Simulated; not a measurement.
GaSb:
```
CELL_PARAMETERS angstrom
      3.90325     0.00000     0.00000
     -1.95163     3.38031     0.00000
      0.00000     0.00000     3.60146
ATOMIC_POSITIONS crystal
  Ga 0.00000 0.00000 0.00000
  Sb 0.66667 0.33333 0.50000
```

Relaxed with PBEsol. Special points in fractions of this cell's reciprocal vectors: Γ (0.000, 0.000, 0.000); M (0.500, 0.000, 0.000); K (0.333, 0.333, 0.000); A (0.000, 0.000, 0.500); L (0.500, 0.000, 0.500); H (0.333, 0.333, 0.500).

List the band energies nearest the Fermi level at these points for PBEsol with spin–orbit coupling in a plane-wave PAW code.

In eV from the Fermi level; about four levels below and three above (degenerate sets whole), none deeper than 8.9 eV; points with the same levels are listed once.

```tsv
k	below	above
Γ	-0.78 -0.78 -0.77 -0.77	0.05 0.05 0.36 0.36
M	-7.18 -7.18 -1.86 -1.86	0.42 0.42 1.53 1.53
K	-7.19 -7.08 -4.53 -4.34	2.03 2.08 4.04
A	-7.91 -7.91	1.61 1.61 2.31 2.31
L	-4.21 -4.21 -3.61 -3.61	0.59 0.59 2.38 2.38
H	-2.07 -1.74 -0.45 -0.39	7.99 8.43 8.94
```

Space group P-6m2. The cell is a constructed one: a structure type filled with these elements; neither database checked (COD, Materials Project) lists it. It is not the phase usual at ambient conditions (space group No. 216). The PBEsol relaxation kept the symmetry of its start; its stability against distortions is not shown here.

Potentials: the earlier of the program's two PAW sets. The files were generated under PBE; for other functionals the program regenerates the frozen cores, and for LDA and PBEsol the local potential too.
